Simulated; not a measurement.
Problem. Monolayer Ti3C2O2 (M3X2T2 MXene-type, P-3m1 in the vacuum cell, 7 atoms) is relaxed with the unnamed program at the r²SCAN+D4 level (PAW). What in-plane lattice and thickness result?

Solution. a = 3.023 Å; 6.91 Å between the outermost nuclei.

Electronic character: metallic. Work function: 5.87 eV. Bader charges: O -1.18, Ti +1.82 to +2.07, C -1.79 e.

The layer was typed in or built on a layer type; whether it exists free-standing was not checked. The cell was relaxed with r²SCAN+D4 under the symmetry of its start; whether a distortion lowers the energy is not shown. No spin polarisation was allowed. Without spin polarisation and U, an open-shell compound can come out a false metal.

Potentials: the later of the program's two PAW sets.
